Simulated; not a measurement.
AlCo$_{3}$:
```xyz
4
Lattice="3.5292 0.0000 0.0000 0.0000 3.5292 0.0000 0.0000 0.0000 3.5292" Properties=species:S:1:pos:R:3 pbc="T T T"
Al     0.0000     0.0000     0.0000
Co     1.7646     1.7646     0.0000
Co     0.0000     1.7646     1.7646
Co     1.7646     0.0000     1.7646
```
The run started spin-polarised and ended ferromagnetic.

Relaxed with PBEsol. Special points in fractions of this cell's reciprocal vectors: Γ (0.000, 0.000, 0.000); X (0.000, 0.500, 0.000); M (0.500, 0.500, 0.000); R (0.500, 0.500, 0.500).

List the band energies nearest the Fermi level at these points for DFT-PBEsol with PAW potentials.

In eV from the Fermi level; about four levels below and three above (degenerate sets whole), none deeper than 8.9 eV; … stands for higher levels left out; points with the same levels are listed once.

```tsv
k	below	above
Γ ↑	-0.36 -0.10 -0.10 -0.10	0.78 0.78 0.78
X ↑	-1.45 -1.45 -1.36 -0.89 -0.10	5.68 5.68 5.71 5.71
M ↑	-1.59 -1.17 -1.17 -0.71	0.90 0.90 8.32 8.32
R ↑	-0.44 -0.32 -0.32 -0.32	3.70 …
Γ ↓	-2.86 -2.86 -2.86 -0.44 -0.44 -0.44	0.63 0.63 0.82 0.82 0.82
X ↓	-0.87 -0.24 -0.23 -0.23	0.02 0.71 1.28
M ↓	-0.42 -0.41 -0.34 -0.34	0.10 0.12 0.25
R ↓	-0.36 -0.36 -0.36 -0.30 -0.05 -0.05	1.07 1.07 1.07
```

Space group Pm-3m (Cu3Au type). The first step of the workflow began from a Materials Project structure, measured or hypothetical; the Crystallography Open Database copy checked does not list it. With Al and Co taken as one species the cell has the higher symmetry Fm-3m, so it may be an ordered model of a mixed-site phase. Its standing as an ambient phase is unchecked. Symmetry was held in the PBEsol relaxation; whether a distortion lowers the energy is not shown. Spin order of the final state: ferromagnetic, chosen from 4 collinear starts compared on coarse meshes (ties went to the first, and starts can fall back to one state), not a proven ground state.

Potentials: the later of the program's two PAW sets.
